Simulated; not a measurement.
ScB$_{2}$: stiffness from a series of strains

```yaml
crystal:
  lattice:
    - [3.15000, 0.00000, 0.00000]
    - [-1.57500, 2.72798, 0.00000]
    - [0.00000, 0.00000, 3.52000]
  atoms:
    - { symbol: Sc, position: [0.00000, 0.00000, 0.00000] }
    - { symbol: B, position: [0.33333, 0.66667, 0.50000] }
    - { symbol: B, position: [0.66667, 0.33333, 0.50000] }
```

Atoms are numbered in the order listed.

The geometry is COD entry 1510831, unchecked; take it as a test cell.

Spin polarisation is left out, and whether a magnetic state lies lower isn't shown here.

Level of theory: DFT, PBEsol, all-electron LAPW, scalar-relativistic.

Settings: a Γ-centred 12×12×9 k mesh, Fermi–Dirac smearing of 0.03 eV, basis error target 1 meV/atom, no spin polarisation.

The strain is applied along the Cartesian axes of the cell as listed (the other components stay zero). Fractional coordinates are held (clamped ions).

σ is the change of stress from the unstrained cell, whose pressure is -4.86 GPa (positive in compression); in σ tension is positive, so slopes are stress–strain coefficients at that pressure. In a metal the k mesh adds noise.

Only quantities that a quadratic follows smoothly over the whole series are listed; rougher ones are left out.

```
    εzz  σzz (GPa)  σxx (GPa)
-0.0200      -7.56      -1.26
-0.0100      -3.70      -0.60
 0.0000       0.00       0.00
 0.0200       6.95       1.01
```

Problem. Fit the series and read off the stiffness at zero strain.

Solution. Least-squares fits y = p0 + p1 x + p2 x² to the rows give σzz (GPa): p1 = 363, p2 = -770; σxx (GPa): p1 = 56.8, p2 = -310. So C33 = 363 GPa and C13 = 57 GPa, for these axes.

Problem. One run, at εzz = 0.0100, is withheld. Predict its row.

Solution. The fits give 3.55, 0.54; the run gave 3.54, 0.54.

Run times: 5 timed runs behind this (inputs of 3 atoms) took 15 to 18 s of wall time each (median 17 s), on one thread of Arm Neoverse V1 or Arm Neoverse V2. Launch command: `dft run input.yaml --threads 1 --pin off --max-ram 4096MiB --backend cpu --events-out ev --progress --plain --runs-dir out`. The hosts were shared, so the times are rough. The program was a development build.
